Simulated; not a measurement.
## TiBe₂ and its competing phases

Level of theory: DFT PBE, scalar-relativistic, plane waves, PAW. All cells share a 420 eV cutoff and Γ-centred k meshes spaced at most about 0.3 Å⁻¹ (about 0.25 or finer for metals, 2π included). Spin is collinear in cells that carry moments; the others ran without spin or lost their moments.

Formation energies are uncorrected and refer to the elements' standard structures at the same level.

These are static total energies at zero pressure. The magnetic state reached may not be the lowest.

The competitors are the elements and 7 reference phases of this chemical system (from databases or known types: Ti2Be17, Ti3Be, TiBe, TiBe12, TiBe2, TiBe3, TiBe5), relaxed at the same level; other known phases may be missing.

The candidate was reached from: Pm2Mg type (I4/mmm).

```xyz
3
Lattice="-1.3257 1.3257 4.7016 1.3257 -1.3257 4.7016 1.3257 1.3257 -4.7016" Properties=species:S:1:pos:R:3 pbc="T T T"
Ti    0.0000    0.0000    4.7016
Be    0.0000    0.0000    7.5990
Be    0.0000    0.0000    1.8043
```

Question: Where does it stand against these competitors?

Answer: Not the lowest form: another structure of the same formula lies lower. Its formation energy is -0.068 eV/atom. The lowest competing phase at this composition is this:

| phase | space group | source | share of atoms | ΔE_f (eV/atom) |
| --- | --- | --- | --- | --- |
| TiBe2 | Fd-3m (No. 227) | Materials Project | 1.0000 | -0.192 |

The candidate lies 124 meV/atom above this phase (125 meV/atom from unrounded values). The candidate matches no cell in the subsets of the Crystallography Open Database and the Materials Project at hand. It is metastable at best. Whether it is a true minimum wasn't tested by phonons. It has the MoSi2 (C11b) type.
